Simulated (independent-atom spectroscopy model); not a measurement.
Calculated for a thin film: kinematic factor at the mean atomic weight, Rutherford cross section in the laboratory frame with L'Ecuyer screening, area = atoms × cross section. Energy loss, isotope splitting and nuclear resonances are left out, resolution is ideal, and atoms about as light as the ion give no peak. Conditions: 1 MeV ⁴He ions, scattering angle 150°.

**Question.** Which composition gives this spectrum?

```csv
energy (keV),relative intensity
450,5.1
745,5.9
894,100.0
```

In this model the signal per atom, relative to the largest, is 0.0253 for the peak at 450, 0.176 for the peak at 745, 1.00 for the peak at 894.

A. Cs₃VF₆
B. Cs₂V₂F₇
C. CsVF₄
D. Cs₂VF₆

**Answer.** A. Assignments: 450 F, 745 V, 894 Cs. Intensity over signal per atom gives F 5.1/0.0253 ≈ 200, V 5.9/0.176 ≈ 33, Cs 100.0/1.00 ≈ 100, in the ratio 6 : 1 : 3.
